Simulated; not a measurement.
Nb (nearly bcc (W type), R-3m) under volume change, plane-wave PAW PBEsol, shape and atoms relaxed at each volume.

```tsv
V (Å³/atom)	E − E(relaxed) (meV/atom)	P (GPa)
15.941	?	?
16.467	39.1	12.42
16.992	9.4	5.84
17.518	0.0	0.00
18.043	8.3	-5.01
18.569	?	?
19.094	69.5	-13.28
```

Question: Some entries are withheld; supply them.

Answer: 
- 15.941, E − E(relaxed) (meV/atom): 91.9
- 15.941, P (GPa): 19.98
- 18.569, E − E(relaxed) (meV/atom): 32.2
- 18.569, P (GPa): -9.42

Question: What does a third-order Birch–Murnaghan fit give for V₀, B₀ and B′?

Answer: V₀ = 17.52 Å³/atom, B₀ = 180 GPa, B′ = 3.5.

The cell lies within 0.15 Å of space group Im-3m (bcc (W type)), so the lower symmetry may be a remainder of the relaxation. Symmetry was held in the PBEsol relaxation. The run is not spin-polarised.

Potentials: the earlier of the program's two PAW sets. The files were generated under PBE; for other functionals the program regenerates the frozen cores, and for LDA and PBEsol the local potential too.
